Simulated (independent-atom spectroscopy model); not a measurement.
# MnH₄Br₂O₂: neutron scattering length density

Material: MnH₄Br₂O₂, density 2.977 g/cm³ (from a DFT-relaxed cell). Computed from tabulated neutron scattering lengths and cross sections; absorption goes as the wavelength, and magnetic scattering is left out.

Wavelength 6 Å, hydrogen as the natural mixture.

| Quantity | Value |
| --- | --- |
| Scattering length density | 0.463 × 10⁻⁶ Å⁻² |
| Critical q | 0.00482 Å⁻¹ |
| Absorption coefficient | 0.678 cm⁻¹ |
| Incoherent coefficient | 2.30 cm⁻¹ |
| N × coherent cross section (no crystal structure) | 0.206 cm⁻¹ |
| 1/e length, absorption and incoherent | 3.36 mm |
| X-ray scattering length density at Cu Kα (rₑNΣf₁, Henke) | 22.8 × 10⁻⁶ Å⁻² |
